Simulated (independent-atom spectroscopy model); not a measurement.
# X-ray reflectivity of AlN / SiO₂

Model calculation of the specular X-ray reflectivity by Parratt recursion with Névot-Croce roughness and Henke factors; no beam divergence or background; θ is the grazing angle of incidence, not 2θ. Photon energy 6930.3 eV; layers from the top.

```tsv
layer	density (g/cm³)	thickness (nm)	roughness of its top (nm)
AlN	3.1	5.43	0.78
SiO₂	2.2	substrate	0.42
```

```
θ (°)  log₁₀ R
  0.1    -0.01
 0.15    -0.01
  0.2    -0.02
 0.25    -0.09
  0.3    -0.78
 0.35    -1.10
  0.4    -1.35
 0.45    -1.58
  0.5    -1.79
 0.55    -2.00
  0.6    -2.20
 0.65    -2.42
  0.7    -2.64
 0.75    -2.88
  0.8    -3.13
 0.85    -3.39
  0.9    -3.66
 0.95    -3.91
    1    -4.08
 1.05    -4.16
  1.1    -4.16
 1.15    -4.14
  1.2    -4.13
 1.25    -4.14
  1.3    -4.17
 1.35    -4.22
  1.4    -4.30
 1.45    -4.39
  1.5    -4.51
 1.55    -4.65
  1.6    -4.82
 1.65    -5.01
  1.7    -5.25
 1.75    -5.55
  1.8    -5.93
 1.85    -6.50
  1.9    -7.57
 1.95    -7.13
    2    -6.55
 2.05    -6.27
  2.1    -6.12
 2.15    -6.05
  2.2    -6.02
 2.25    -6.03
  2.3    -6.07
 2.35    -6.14
  2.4    -6.22
 2.45    -6.33
  2.5    -6.46
 2.55    -6.61
  2.6    -6.77
 2.65    -6.95
  2.7    -7.13
 2.75    -7.28
  2.8    -7.39
 2.85    -7.45
  2.9    -7.47
 2.95    -7.46
    3    -7.46
 3.05    -7.46
```

The reflectivity stays below one half from 0.3° on. Away from its ends the grid shows 2 minima deeper than 0.02 in log₁₀ R, and log₁₀ R is -7.5 at 3.05°.
